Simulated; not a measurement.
**GeF2 and its competing phases**

These are results of an electronic-structure code, DFT PBE, scalar-relativistic, plane waves, PAW, not measurements. Settings: cutoff 420 eV, Γ-centred meshes spaced at most about 0.3 Å⁻¹ (2π included), Gaussian smearing. No spin polarisation.

Formation energies are uncorrected and refer to the elements' standard structures at the same level (F₂ as a molecule).

These are static total energies at zero pressure. No dispersion correction is applied, so the spacing and binding between layers, chains or molecules are poorly described (P2_12_12_1), and this can change margins and order among such cells.

The competitors are the elements and 5 reference phases of this chemical system (from databases or known types: Ge3F8, Ge5F12, Ge7F16, GeF2, GeF4), relaxed at the same level; other known phases may be missing.

The candidate was reached from: ordered vacancies on the anion sites of rhenium trioxide.

```xyz
6
Lattice="4.2033 0.0000 0.0000 0.0000 4.2033 0.0000 0.0000 0.0000 8.3850" Properties=species:S:1:pos:R:3 pbc="T T T"
Ge    0.0000    0.0000    0.0000
Ge    0.0000    0.0000    4.1925
F     2.1017    0.0000    0.0000
F     0.0000    2.1017    4.1925
F     0.0000    0.0000    2.0962
F     0.0000    0.0000    6.2887
```

Problem. Where does it stand against these competitors?

Solution. Not the lowest form: another structure of the same formula lies lower. Its formation energy is -1.764 eV/atom. The lowest competing phase at this composition is this:

```json
{"phase": "GeF2", "space group": "P2_12_12_1 (No. 19)", "source": "COD", "share of atoms": "1.0000", "ΔE_f (eV/atom)": "-2.094"}
```

The candidate lies 0.33 eV/atom above this phase. The candidate matches no cell in the subsets of the Crystallography Open Database and the Materials Project at hand. A phase this far over the hull is unlikely to be made.
